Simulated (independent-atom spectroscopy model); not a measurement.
Calculated: angle-resolved photoelectron peak ratio of a uniform film on a substrate, with effective attenuation lengths from TPP-2M inelastic mean free paths (nominal band gaps) corrected for elastic scattering by the single-scattering albedo, Dirac-Hartree-Slater cross sections, magic-angle geometry in the dipole approximation. Angles are from the surface normal. Film TiN (4.77 g/cm³) on GaAs (5.32 g/cm³), photon energy 5414.7 eV, peaks Ti 1s (film) and As 2p3/2 (substrate).

Attenuation lengths: 0.849 nm for the film peak in the film, 5.67 nm for the substrate peak in the film and 6.23 nm in the substrate.

Q: The model is R = R∞·[1 − exp(−d/(L_f cos θ))]/exp(−d/(L_s cos θ)), with L_f and L_s the lengths of the film and substrate peaks in the film, and R∞ = 1.214 the ratio of the two bulk signals. How thick is the film?

| emission angle (°) | film/substrate ratio |
| --- | --- |
| 0 | 0.908 |
| 10 | 0.918 |
| 20 | 0.950 |
| 30 | 1.01 |
| 40 | 1.09 |
| 45 | 1.15 |
| 50 | 1.23 |
| 55 | 1.32 |

A: d = 0.87 nm. At normal emission 1 − exp(−d/L_f) = 0.641 and exp(−d/L_s) = 0.858, which gives R ≈ 0.908.
